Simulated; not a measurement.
## CmAs, relaxed from a CuPt-type start to space group Fm-3m (read at 0.02 Å): what the numbers say

**The experiment.** The Crystallography Open Database holds a cell as deposited of cubic CmAs (space group Fm-3m), temperature not stated (1975): a = 5.901 Å, 25.68 Å³/atom.

Level of theory: DFT, PBEsol, scalar-relativistic, collinear spin; plane waves to 420 eV with PAW datasets, 10×10×10 k-mesh, Gaussian smearing of 0.05 eV; PAW files: the program's generated set soft_2.

The start was a prototype's sites filled with these elements; the Crystallography Open Database holds the compound in this structure.

The relaxed structure (symmetry read at 0.01 Å). The structure is cubic, space group Fm-3m (No. 225). The conventional cell has a = 5.819 Å, b = 5.819 Å, c = 5.819 Å, α = 90.00°, β = 90.00°, γ = 90.00°. Cm (site symmetry m-3m) is surrounded by 6 As at 2.91 Å. Around As (site symmetry m-3m) lie 6 Cm at 2.91 Å. (Neighbours are counted to 15 % beyond the shortest distance.)

Task: Should it be a metal or an insulator?

Result: Formal charges Cm³⁺, As³⁻ leave Cm³⁺ with an open 5f⁷ shell. The run still finds no gap: within 0.1 eV of the Fermi level the projected states are 53 % Cm 6d, 27 % As 4p, 18 % Cm 5f.

Task: What moment should the f shell carry?

Result: Hund's first rule gives Cm³⁺ with 7 f electrons 7 unpaired spins, a spin moment of 7 μB; the run has 6.65 μB on Cm (atomic spheres) and 7.15 f electrons on orthogonalised orbitals. The moment is close to the ion's, so in this run the shell is localised and nearly fully polarised.

All results together:

| Quantity | Value |
| --- | --- |
| Volume | 24.64 Å³/atom |
| Band gap | zero (metallic) |
| Density of states at the Fermi level | 0.16 states/(eV·atom) |
| Magnetic state | ferromagnetic (the only order tried) |
| Site spin moments | Cm 6.65; As -0.08 μB |
| Spin moment of the cell | 6.93 μB |
| f electrons (orthogonalised atomic orbitals) | Cm 7.15 |

**Comparison.** The computed cell (5.819 Å, 24.64 Å³/atom) differs from the database's by −4.1 % in volume, about −1.4 % in length. That is a large miss for PBEsol, or the entry is off. Spin–orbit coupling, left out, also moves the volume of such heavy elements' compounds.

Without a U the 5f levels of Cm lie too near the Fermi level, so their share of the states there, and what hangs on it, is overstated. Scalar-relativistic only: spin–orbit splittings of the heavy atoms' levels are missing. The run wasn't fully tested for a lower electronic state. Site moments are of spin, integrated over atomic spheres. No antiparallel order was tried.

A run of the calculation behind this (2 atoms in its input, 2 SCF iterations) took 27 s of wall time on 4 threads (processor not recorded). Launch command: `dft run input.yaml --threads 4 --pin off --max-ram 4096MiB --backend cpu --events-out ev --progress --plain --runs-dir out`. The program was a development build.
